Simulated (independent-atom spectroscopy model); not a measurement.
X-ray reflectivity of Bi₂Se₃ / Si

Calculated: specular X-ray reflectivity by Parratt recursion with Névot-Croce roughness and Henke factors; no beam divergence or background; θ is the grazing angle of incidence, not 2θ. Photon energy 17479.3 eV; layers from the top.

```
 layer  density (g/cm³)  thickness (nm)  roughness of its top (nm)
Bi₂Se₃             6.29            3.63                       0.73
    Si             2.33       substrate                       0.24
```

(θ (°), log₁₀ R): (0.100, -0.12), (0.150, -0.98), (0.200, -1.37), (0.250, -1.71), (0.300, -2.04), (0.350, -2.39), (0.400, -2.79), (0.450, -3.25), (0.500, -3.85), (0.550, -4.80), (0.600, -5.57), (0.650, -4.72), (0.700, -4.49), (0.750, -4.45), (0.800, -4.52), (0.850, -4.65), (0.900, -4.83), (0.950, -5.04), (1.000, -5.26), (1.050, -5.45), (1.100, -5.59), (1.150, -5.68), (1.200, -5.74), (1.250, -5.81), (1.300, -5.89), (1.350, -5.97), (1.400, -6.07), (1.450, -6.17), (1.500, -6.27), (1.550, -6.37), (1.600, -6.47), (1.650, -6.56), (1.700, -6.65), (1.750, -6.74), (1.800, -6.83), (1.850, -6.92), (1.900, -7.02), (1.950, -7.11), (2.000, -7.20), (2.050, -7.29), (2.100, -7.38), (2.150, -7.47), (2.200, -7.56), (2.250, -7.66), (2.300, -7.75), (2.350, -7.84), (2.400, -7.94), (2.450, -8.03), (2.500, -8.12), (2.550, -8.22)

The reflectivity stays below one half from 0.15° on. Away from its ends the grid shows 1 minimum deeper than 0.02 in log₁₀ R, and log₁₀ R is -8.2 at 2.55°.
